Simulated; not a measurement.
LaOF:
```xyz
6
Lattice="2.0329 1.1737 6.7921 -2.0329 1.1737 6.7921 0.0000 -2.3474 6.7921" Properties=species:S:1:pos:R:3 pbc="T T T"
La     0.0000     0.0000    15.1041
La     0.0000     0.0000     5.2724
O      0.0000     0.0000    12.7013
O      0.0000     0.0000     7.6752
F      0.0000     0.0000    17.7530
F      0.0000     0.0000     2.6234
```

Relaxed with PBE. Special points in fractions of this cell's reciprocal vectors: Γ (0.000, 0.000, 0.000); T (0.500, 0.500, 0.500); H2 (0.813, 0.187, 0.500); H0 (0.500, -0.187, 0.187); L (0.500, 0.000, 0.000); S0 (0.343, -0.343, 0.000); S2 (0.657, 0.000, 0.343); F (0.500, 0.000, 0.500).

Task: List the band energies nearest the valence-band maximum at these points for PBE (plane waves, PAW).

Result: In eV from the valence-band maximum; about four levels below and three above (degenerate sets whole), none deeper than 8.9 eV; points with the same levels are listed once.

```json
[
 {"k": "Γ", "below": "-1.33 -1.33 -1.15 -1.15 -0.43", "above": "4.52 5.11 5.11"},
 {"k": "T", "below": "-1.35 -1.35 -1.20 -1.20 -0.63", "above": "4.73 5.11 5.11"},
 {"k": "H2", "below": "-1.06 -0.97 -0.87 -0.01", "above": "4.25 4.85 4.98"},
 {"k": "L", "below": "-1.22 -0.62 -0.48 -0.41", "above": "4.47 4.89 4.95"},
 {"k": "S0", "below": "-1.09 -0.93 -0.92 0.00", "above": "4.24 4.84 4.99"},
 {"k": "F", "below": "-1.12 -0.71 -0.54 -0.41", "above": "4.52 4.90 4.93"}
]
```

Space group R-3m. The first step of the workflow began from a Materials Project structure, measured or hypothetical; the Crystallography Open Database files this formula in space group No. 166, but the cells were not matched. Whether it is the stable phase at ambient conditions was not checked. Symmetry was held in the PBE relaxation; whether a distortion lowers the energy is not shown. Scalar-relativistic: spin–orbit coupling is off unless named, which matters more the heavier the elements.

Potentials: the earlier of the program's two PAW sets.
